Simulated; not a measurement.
AlIr (CsCl type)

```
CELL_PARAMETERS angstrom
      5.93810     0.00000     0.00000
      2.96905     2.96905     0.00000
      2.96905     0.00000     2.96905
ATOMIC_POSITIONS crystal
  Al 0.00000 0.00000 0.00000
  Al 0.50000 0.00000 0.00000
  Ir 0.75000 0.50000 0.50000
  Ir 0.25000 0.50000 0.50000
```

A phonon eigenvector at R = (0.5, 0.5, 0.5) is frozen into this cell: atom i moves by Q times the vector below, so Q is the largest atomic displacement, in Å. The cell is held. It is one choice among 3 degenerate patterns. (q is in reciprocal vectors of the primitive cell; the cell shown is doubled to hold the pattern.)

| atom | x | y | z |
|---|---|---|---|
| Ir3 | 0.000 | 0.000 | 1.000 |
| Ir4 | 0.000 | 0.000 | -1.000 |

Atoms not listed stay in place.

Method: LDA (plane waves to 420 eV, PAW, scalar-relativistic). k mesh 16×16×16 (Γ-centred), Fermi-Dirac smearing 0.05 eV. E stands for the smeared free energy. With partly filled bands, energies and forces of such displacements shift with the k mesh and the smearing. AlIr is run without spin polarisation. AlIr was relaxed with its symmetry unable to fall. Spin-orbit coupling is left out, though Ir is heavy. This structure of AlIr comes from the Materials Project and wasn't matched to a measured cell, so whether it has been observed is unchecked. ΔE is measured from the undisplaced structure.

Successive frames, forces in eV/Å:

```csv
frame,ΔE (eV/cell),F on Al1,F on Al2,F on Ir3,F on Ir4
Q = -0.120 Å,0.293,"(0.000, 0.000, 0.000)","(0.000, 0.000, 0.000)","(0.000, 0.000, 2.532)","(0.000, 0.000, -2.532)"
Q = -0.090 Å,0.162,"(0.000, 0.000, 0.000)","(0.000, 0.000, 0.000)","(0.000, 0.000, 1.832)","(0.000, 0.000, -1.832)"
Q = -0.060 Å,0.072,"(0.000, 0.000, 0.000)","(0.000, 0.000, 0.000)","(0.000, 0.000, 1.200)","(0.000, 0.000, -1.200)"
```

Question: What are the energy and the forces in the next frame, Q = -0.030 Å?

Answer: ΔE (eV/cell) = 0.018.

| atom | Fx | Fy | Fz |
|---|---|---|---|
| Al1 | 0.000 | 0.000 | 0.000 |
| Al2 | 0.000 | 0.000 | 0.000 |
| Ir3 | 0.000 | 0.000 | 0.595 |
| Ir4 | 0.000 | 0.000 | -0.595 |

(For displaced atoms, the force is minus the slope of the energy, and its curvature is a force constant, which sets phonon frequencies.)
